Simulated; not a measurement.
**Phonons of Li2Pt**

Method: r²SCAN, scalar-relativistic; no spin polarisation; PAW, 500 eV, Gaussian smearing of 0.15 eV; PAW files: the program's generated set soft_2.

```
CELL_PARAMETERS angstrom
4.16396 0.00000 0.00000
-2.08198 3.60610 0.00000
0.00000 0.00000 2.66344
ATOMIC_POSITIONS crystal
Li 0.33333 0.66667 0.50000
Li 0.66667 0.33333 0.50000
Pt 0.00000 0.00000 0.00000
```

The chain of runs began from a cell as deposited in COD, expanded in volume.

Force constants come from finite displacements in a 2×2×2 supercell (the unit cell's 10×10×12 k-mesh, folded to it); the long-range dipole term is not included. Points in reciprocal vectors of this cell: Γ = (0.000, 0.000, 0.000), M = (0.500, 0.000, 0.000), K = (0.333, 0.333, 0.000), A = (0.000, 0.000, 0.500), L = (0.500, 0.000, 0.500), H = (0.333, 0.333, 0.500).

Frequencies at the named points (cm⁻¹, imaginary ones negative):
| point | ω (cm⁻¹) |
| --- | --- |
| Γ | -93 0 0 0 194 254 254 496 496 |
| M | 36 66 83 94 146 229 312 434 460 |
| K | 53 76 76 121 121 205 368 368 478 |
| A | 66 66 170 232 232 344 449 449 454 |
| L | 69 72 167 208 309 361 398 401 485 |
| H | 71 71 168 195 366 366 377 377 481 |

Question: Is the structure dynamically stable along this path, and where does the spectrum end?

Answer: No: a branch is imaginary, down to 93i cm⁻¹ at Γ. The highest frequency is 496 cm⁻¹, at Γ. Points that don't fit the supercell are interpolated.

The compound is known in this structure, so the unstable mode may be the calculation's: soft modes are sensitive to the volume, the k-mesh, the supercell and spin–orbit coupling, and real crystals can be held by temperature.

The crystal is a metal or nearly so; low and unstable modes depend on mesh and smearing.

It ran for 23 min on 4 threads of AMD EPYC 7R43 64-Core Processor (Zen 3) (shared host), peak memory 6.8 GiB.

For elements this heavy, spin–orbit coupling would shift levels and gaps; it isn't included here.
